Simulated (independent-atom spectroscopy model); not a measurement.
**K₂ZnS₂: calculated X-ray and electron spectroscopy data**

Density 2.635 g/cm³ (from a DFT-relaxed cell); formula mass 208 g/mol; mass fractions K 37.6 %, Zn 31.5 %, S 30.9 %.

**Photoelectron survey.** Peak areas are calculated for a homogeneous solid (computed cross sections, dipole angular factors, TPP-2M paths, tabulated binding energies of the elements, no chemical shifts). The TPP-2M gap parameter is set to 0, which shortens the paths if the solid is an insulator. Listed are full shells bound by more than 14 eV, with kinetic energy above 150 eV and area above 1 % of the strongest (a doublet is listed only if both partners pass the cuts on binding and kinetic energy, and then whole if its stronger partner passes 1 %); Auger lines and the 2s levels of N, O and F are left out, and shallow levels are bands in real solids.

Conditions: photon energy 1253.6 eV, 54.7° between source and analyser.

Peaks as binding energy (eV) (assignment, relative intensity): 18.3 (K 3p, 13.4), 34.8 (K 3s, 9.2), 88.6 (Zn 3p3/2, 30.5), 91.4 (Zn 3p1/2, 15.8), 139.8 (Zn 3s, 15.2), 162.5 (S 2p3/2, 38.7), 163.6 (S 2p1/2, 19.7), 230.9 (S 2s, 41.1), 294.6 (K 2p3/2, 81.5), 297.3 (K 2p1/2, 41.6), 378.6 (K 2s, 57.1), 1021.8 (Zn 2p3/2, 100.0), 1044.9 (Zn 2p1/2, 48.1).

**Electron mean free paths.** Computed with TPP-2M (inelastic) and free-atom Dirac partial waves (elastic, transport); the effective attenuation length for overlayers is L = λ(1 − 0.738 ω) with albedo ω = λ/(λ + λ_tr). The TPP-2M gap parameter is set to 0, which shortens the paths if the solid is an insulator. Both formulas are extrapolated above 2 keV.

TPP-2M valence count per formula unit: 26; free-electron plasmon energy 16.5 eV.

```csv
energy (eV),inelastic λ (nm),elastic (nm),transport (nm),albedo,attenuation length (nm)
100,0.526,0.460,1.04,0.335,0.396
200,0.751,0.652,1.81,0.294,0.588
231,0.820,0.703,2.09,0.282,0.650
300,0.971,0.806,2.72,0.263,0.783
1080,2.49,1.70,13.7,0.153,2.20
1200,2.70,1.82,15.9,0.145,2.41
1400,3.05,2.01,19.9,0.133,2.75
3000,5.66,3.38,62.3,0.083,5.32
```
